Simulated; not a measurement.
All numbers below come from an electronic-structure code, DFT PBE, scalar-relativistic, plane waves, PAW. Settings: cutoff 420 eV, Γ-centred meshes spaced at most about 0.3 Å⁻¹, and about 0.25 Å⁻¹ or finer for metals (2π included), Gaussian smearing. Cells run with spin keep no moment; the others have no spin polarisation.

Temperature and zero-point effects are left out.

Compare these two cells of CaOsO₂, each relaxed at this level.

A. Space group P4/mmm (No. 123), tetragonal, a = 2.874 Å, c = 6.362 Å. Ca is surrounded by 8 O at 2.41 Å and 4 Ca at 2.87 Å; Os has 2 O at 1.89 Å; O has 1 Os at 1.89 Å and 4 Ca at 2.41 Å.

B. Space group Pmmm (No. 47), orthorhombic, a = 2.866 Å, b = 6.209 Å, c = 6.244 Å. Ca on its first site is surrounded by 8 O at 2.46 Å, 2 Ca at 2.87 Å and 2 Ca at 3.10 Å; Ca on its second site is surrounded by 8 O at 2.46 Å, 2 Ca at 2.87 Å and 2 Ca at 3.10 Å; around Os lie 2 O at 1.91 Å and 1 Os at 2.27 Å; around O lie 1 Os at 1.91 Å and 4 Ca at 2.46 Å.

Task: Which would you expect to be lower, and how large is the difference?

Result: B is lower, by 161 meV/atom. A has space group P4/mmm (No. 123), 13.1 Å³/atom and no gap on its mesh; B has space group Pmmm (No. 47), 13.9 Å³/atom and no gap. The lower one is the more open, so pressure narrows the difference. Origin: A, invented; B, invented, then shaken at random and relaxed again. Shaken at random and relaxed again, A falls into B, 161 meV/atom lower, so it is a saddle point or a shallow minimum.

Spin–orbit coupling, which can matter for Os, is left out. A magnetic state wasn't ruled out in cells without spin, among them Pmmm. Cells without such a test can be saddle points.
